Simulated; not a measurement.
**LiNi₂S₂: which magnetic state is lowest?**

The calculation used DFT r2SCAN, scalar-relativistic, plane waves, PAW.

```
Li Ni S
1.0
     3.68413    0.00000    0.00000
    -1.84206    3.19055    0.00000
     0.00000    0.00000    5.96492
Li Ni S
1 2 2
Direct
  0.00000 0.00000 0.00000
  0.33333 0.66667 0.36357
  0.66667 0.33333 0.63643
  0.33333 0.66667 0.74108
  0.66667 0.33333 0.25892
```

```
plane-wave cutoff                               : 500 eV
Γ-centred k-mesh                                : 12×12×6
occupation rule                                 : Gaussian smearing, 0.1 eV
list of starting moments (μB, in atom order)    : 0 3.5 3.5 0 0
check for lower electronic states after the SCF : off
```

All runs keep this geometry, which isn't relaxed for the lowest state (largest force there 0.021 eV/Å, pressure 0.4 GPa; forces reach 0.18 eV/Å in another state) and needn't be a stable compound; relaxing each order can shift differences of a few meV. r2SCAN tends to overstate moments in metals, so a weak moment here may be absent in the real material. Site moments are spin moments in atom-centred spheres that scale with the neighbour distance. The states are those that the runs reached from these starts; a lower one can exist. No antiferromagnetic start is among these.

Starts tried: no spin; large parallel starting moments. Which state comes out lowest, and what are the moments?

The lowest state is ferromagnetic, reached from the start “large parallel starting moments”, with site moments (μB) Ni +0.60 (×2), S +0.11 (×2).

```
                          start ends energy above lowest (meV/atom) site moments (μB) gap on mesh (eV) P (GPa)
                        no spin non-magnetic                            6.25               none over 0.05             metal     -0.9
large parallel starting moments ferromagnetic                            0.00  Ni +0.60 (×2), S +0.11 (×2) metal      0.4
```

Cost: 2 runs of about 2.6 core-minutes in all, on Arm Neoverse V2 (shared hosts).